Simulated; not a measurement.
**Relaxation of RbHg**

Theory: DFT r2SCAN, scalar-relativistic, plane waves, PAW. Settings: 500 eV cutoff, 10×10×10 k-mesh, Gaussian smearing of 0.10 eV, no spin polarisation.

What was changed in LiZn: Li → Rb, Zn → Hg on all its sites, cell and atoms relaxed.

Spin–orbit coupling is left out, which can shift energies with elements as heavy as these.

Command:

```bash
dft run input.yaml --threads 1 --pin off --max-ram 2560MiB --backend cpu --events-out ev --progress --plain --runs-dir out
```

Input:

```yaml
crystal:
  lattice:
    - [0.0, 3.8514322731, 3.8514322731]
    - [3.8514322731, 0.0, 3.8514322731]
    - [3.8514322731, 3.8514322731, 0.0]
  atoms:
    - { symbol: Rb, position: [0.5, 0.5, 0.5] }
    - { symbol: Rb, position: [0.75, 0.75, 0.75] }
    - { symbol: Hg, position: [0.0, 0.0, 0.0] }
    - { symbol: Hg, position: [0.25, 0.25, 0.25] }
basis:
  ecutwfc: 500
kpoints:
  mp_grid: { grid: [10, 10, 10] }
hamiltonian:
  xc: r2scan
scf:
  occupations: { method: gaussian, width: 0.1 }
output:
  forces: true
  stress: true
  eigenvalues: true
  write_density: true
  write_potential: true
  elf: true
  volumetric_format: npy
relax:
  adjacent_minimum: "off"
  f_tol: 0.01
  max_steps: 60
  cell: { stress_tol: 0.1 }
```

F is the free energy. Steps run on the plane waves of an earlier cell, but the last one, and at times one on the way, on a freshly chosen basis, so a repeated geometry can differ a little in energy.

Steps:

```tsv
step	F − F(1) (eV)	largest force component (eV/Å)	V (Å³/atom)	P (GPa)
1	0.0000	0.000	28.565	5.78
2	-0.3942	0.000	33.006	1.93
3	-0.4784	0.000	35.791	0.67
4	-0.4926	0.000	38.593	-0.12
5	-0.4938	0.000	38.099	-0.01
6	-0.5080	0.000	38.099	0.01
```

Relaxed structure:

```yaml
crystal:
  lattice:
    - [0.00000, 4.23951, 4.23951]
    - [4.23951, 0.00000, 4.23951]
    - [4.23951, 4.23951, 0.00000]
  atoms:
    - { symbol: Rb, position: [0.50000, 0.50000, 0.50000] }
    - { symbol: Rb, position: [0.75000, 0.75000, 0.75000] }
    - { symbol: Hg, position: [0.00000, 0.00000, 0.00000] }
    - { symbol: Hg, position: [0.25000, 0.25000, 0.25000] }
```

It takes space group Fd-3m (No. 227, cubic). The conventional cell has a = 8.479 Å, b = 8.479 Å, c = 8.479 Å, α = 90.00°, β = 90.00°, γ = 90.00°. Around Rb (site symmetry -43m) lie 4 Rb at 3.67 Å and 4 Hg at 3.67 Å. Hg (site symmetry -43m) has 4 Rb at 3.67 Å and 4 Hg at 3.67 Å as nearest neighbours.

The run converged. Time: 2.4 min on 1 thread of Arm Neoverse V2 (shared host), peak memory 0.91 GiB.